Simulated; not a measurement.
A starting guess for TaAl:

```xyz
2
Lattice="2.8223 0.0000 0.0000 0.0000 2.8223 0.0000 0.0000 0.0000 3.9116" Properties=species:S:1:pos:R:3 pbc="T T T"
Ta     0.0000     0.0000     0.0000
Al     1.4112     1.4112     1.9558
```

Q: What pressure does plane-wave PAW r²SCAN find here?

A: 11.0 GPa.

Q: Cell and atoms are relaxed under the start's symmetry. What changes?

A: The volume grows by 6.3 % and the energy changes by -47 meV/atom; space group P4/mmm. Structure at the end of this first relaxation, on a 12×12×9 k-mesh:
```xyz
2
Lattice="2.8150 0.0000 0.0000 0.0000 2.8150 0.0000 0.0000 0.0000 4.1808" Properties=species:S:1:pos:R:3 pbc="T T T"
Ta     0.0000     0.0000     0.0000
Al     1.4075     1.4075     2.0904
```

The start of the workflow was typed in or built on a structure type; neither database checked (COD, Materials Project) lists it. Its standing as an ambient phase is unchecked. The cell was relaxed with r²SCAN under the symmetry of its start; whether a distortion lowers the energy is not shown. The run is not spin-polarised. Scalar-relativistic: spin–orbit coupling is off unless named, which matters more the heavier the elements.

Potentials: the later of the program's two PAW sets.
